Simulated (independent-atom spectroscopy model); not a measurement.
Electron backscattering and penetration of BaZnSbF

Material: BaZnSbF, density 5.922 g/cm³ (from a cell in the Crystallography Open Database). Monte Carlo simulation with 6000 electron tracks, free-atom Dirac elastic cross sections and the Joy-Luo stopping power; no straggling, secondaries or channelling.

Beam tilt 0° from the normal.

```
beam (keV)  backscatter coefficient  mean exit energy / beam energy  depth holding 99 % of tracks (nm)  median deposition depth (nm)  radius holding 90 % of exits (nm)
         2                     0.36                            0.71                                 53                            15                                 23
        10                     0.38                            0.73                                530                           160                                270
        20                     0.38                            0.74                               1600                           490                                860
```

Run: 1.2 s of CPU time on 1 thread of Intel(R) Xeon(R) Processor @ 2.60GHz (shared host), peak memory 0.87 GiB.
